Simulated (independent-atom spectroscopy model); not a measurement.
## X-ray reflectivity of Be / GaAs

Calculated: specular X-ray reflectivity by Parratt recursion with Névot-Croce roughness and Henke factors; no beam divergence or background; θ is the grazing angle of incidence, not 2θ. Photon energy 10000 eV; layers from the top.

| layer | density (g/cm³) | thickness (nm) | roughness of its top (nm) |
| --- | --- | --- | --- |
| Be | 1.76 | 29.9 | 0.75 |
| GaAs | 5.32 | substrate | 0.55 |

```tsv
θ (°)	log₁₀ R
0.08	0.00
0.11	0.00
0.14	0.00
0.17	-0.02
0.2	-0.02
0.23	-0.07
0.26	-0.72
0.29	-1.10
0.32	-1.85
0.35	-1.99
0.38	-1.83
0.41	-2.17
0.44	-2.94
0.47	-2.54
0.5	-2.45
0.53	-2.89
0.56	-3.47
0.59	-2.97
0.62	-2.96
0.65	-3.46
0.68	-3.81
0.71	-3.34
0.74	-3.39
0.77	-3.94
0.8	-4.09
0.83	-3.69
0.86	-3.79
0.89	-4.34
0.92	-4.36
0.95	-4.03
0.98	-4.15
1.01	-4.69
1.04	-4.62
1.07	-4.35
1.1	-4.50
1.13	-5.01
1.16	-4.88
1.19	-4.66
1.22	-4.84
1.25	-5.29
```

The reflectivity stays below one half from 0.26° on. Away from its ends the grid shows 8 minima deeper than 0.02 in log₁₀ R, and log₁₀ R is -5.3 at 1.25°. Above the critical angle this step would barely resolve the fastest fringes.
